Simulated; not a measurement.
K2GaAuBr6: what symmetry allows forces and stress to be

```xyz
10
Lattice="0.0000 5.5733 5.5733 5.5733 0.0000 5.5733 5.5733 5.5733 0.0000" Properties=species:S:1:pos:R:3 pbc="T T T"
K     8.3600    8.3600    8.3600
K     2.7867    2.7867    2.7867
Ga    0.0000    0.0000    0.0000
Au    5.5733    5.5733    5.5733
Br    2.7844    5.5733    5.5733
Br    5.5733    5.5733    2.7844
Br    8.3623    5.5733    5.5733
Br    5.5733    2.7844    5.5733
Br    5.5733    8.3623    5.5733
Br    5.5733    5.5733    8.3623
```

Computed with DFT PBE, scalar-relativistic, plane waves, PAW.

Cutoff 420 eV; k points 6×6×6 on the computed 10-atom cell (Γ-centred); Gaussian smearing, width 0.10 eV; no spin polarisation.

This distorted cell has space group Fm-3m, with 48 operations.

Q: Without a calculation: in which directions can each atom feel a force?

A: A force must be left unchanged by every operation that keeps its atom in place, so it lies in the space that those operations leave fixed. Atoms that the group maps onto each other feel forces of one size.
```csv
atom,site symmetry,operations at the site,equivalent to atom,allowed force (Cartesian)
K1,-43m,24,1,none
K2,-43m,24,1,none
Ga3,m-3m,48,3,none
Au4,m-3m,48,4,none
Br5,4m.m,8,5,"along (1.00, 0.00, 0.00)"
Br6,4m.m,8,5,"along (0.00, 0.00, 1.00)"
Br7,4m.m,8,5,"along (1.00, 0.00, 0.00)"
Br8,4m.m,8,5,"along (0.00, 1.00, 0.00)"
Br9,4m.m,8,5,"along (0.00, 1.00, 0.00)"
Br10,4m.m,8,5,"along (0.00, 0.00, 1.00)"
```

That leaves 1 independent force component of 30. A relaxation in this cell that keeps the symmetry moves the atoms in these directions alone.

Q: And the stress tensor?

A: It must be invariant under the point group, which leaves 1 independent component: yz, xz, xy vanish; xx = yy, xx = zz, yy = zz.

Q: Do the computed values obey this?

A: Yes. Forces (eV/Å):
```
K1   0.000  0.000  0.000
K2   0.000  0.000  0.000
Ga3  0.000  0.000  0.000
Au4  0.000  0.000  0.000
Br5 -0.272  0.000  0.000
Br6  0.000  0.000 -0.272
Br7  0.272  0.000  0.000
Br8  0.000 -0.272  0.000
Br9  0.000  0.272  0.000
Br10 0.000  0.000  0.272
```

Stress (GPa, compression positive, xx yy zz yz xz xy): -2.03 -2.03 -2.03 0.00 0.00 0.00. The program imposes the same operations on density, forces and stress, so this confirms the analysis and is no independent test of the calculation.

Spin–orbit coupling is left out, which can shift energies with elements as heavy as these.

Cost: the PBE single point behind this (10 atoms in its input) took 27 s of wall time on 2 threads (processor not recorded). The command was `dft run input.yaml --threads 2 --pin off --max-ram 2662MiB --backend cpu --events-out ev --progress --plain --runs-dir out`. The program was a development build.
